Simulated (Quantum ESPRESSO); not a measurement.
## Band energies of SiO2

```
CELL_PARAMETERS angstrom
      2.52239    -4.33352     0.00000
      2.52239     4.33352     0.00000
     -0.23902     0.00000     8.31662
ATOMIC_POSITIONS crystal
  O  0.44556 0.78956 0.02452
  O  0.78956 0.44556 0.52452
  O  0.58511 0.68571 0.31444
  O  0.68571 0.58511 0.81444
  O  0.44001 0.11363 0.27499
  O  0.11363 0.44001 0.77499
  O  0.54025 0.01095 0.73455
  O  0.01095 0.54025 0.23455
  Si 0.77937 0.36993 0.71172
  Si 0.36993 0.77937 0.21172
  Si 0.44621 0.70809 0.83748
  Si 0.70809 0.44621 0.33748
```

norm-conserving PBEsol (Quantum ESPRESSO, 84 Ry, scalar-relativistic); path ΓYFHZIF1,H1Y1XΓN,MΓ; energies in eV from the valence-band maximum.

```csv
k (1/Å),point,band 28,band 29,band 30,band 31,band 32,band 33,band 34,band 35
0.00,Γ,-0.83,-0.49,-0.49,-0.09,0.00,5.73,7.96,8.66
0.42,,-1.16,-0.68,-0.61,-0.27,-0.05,6.74,8.69,8.92
0.83,Y,-1.17,-1.00,-0.76,-0.64,-0.15,8.69,8.78,8.91
0.83,F,-1.22,-0.66,-0.64,-0.48,-0.47,8.64,8.65,9.01
0.88,H,-1.22,-0.66,-0.64,-0.52,-0.41,8.65,8.65,8.99
1.29,,-0.81,-0.57,-0.53,-0.47,-0.26,7.39,7.41,9.21
1.70,Z,-0.75,-0.42,-0.42,-0.28,-0.28,6.57,6.57,9.05
1.88,,-0.78,-0.45,-0.45,-0.30,-0.30,6.75,6.75,9.10
2.24,,-0.85,-0.60,-0.60,-0.42,-0.42,7.87,7.87,9.12
2.42,I,-0.87,-0.65,-0.65,-0.43,-0.43,8.36,8.36,8.78
2.83,F1,-1.22,-0.66,-0.64,-0.48,-0.47,8.64,8.65,9.01
2.83,H1,-1.22,-0.66,-0.64,-0.52,-0.41,8.65,8.65,8.99
3.19,Y1,-1.17,-1.00,-0.76,-0.64,-0.15,8.69,8.78,8.91
3.39,,-1.08,-0.88,-0.68,-0.63,-0.19,8.25,8.46,9.18
3.60,X,-0.93,-0.87,-0.65,-0.54,-0.18,8.04,8.35,9.16
3.96,,-0.88,-0.66,-0.46,-0.28,-0.12,6.53,8.53,8.89
4.32,Γ,-0.83,-0.49,-0.49,-0.09,0.00,5.73,7.96,8.66
4.75,,-1.15,-0.70,-0.53,-0.36,-0.02,6.81,8.71,8.93
5.04,N,-1.03,-0.87,-0.67,-0.56,-0.02,7.97,8.44,9.07
5.04,M,-0.89,-0.71,-0.62,-0.39,-0.29,8.28,8.35,8.70
5.45,,-0.95,-0.64,-0.47,-0.33,-0.14,6.69,7.96,9.02
5.85,Γ,-0.83,-0.49,-0.49,-0.09,0.00,5.73,7.96,8.66
```

The PBEsol gap is direct, 5.73 eV at Γ.

Geometry of the Materials Project entry, not relaxed at this level.

This is not the ordinary phase of the substance.
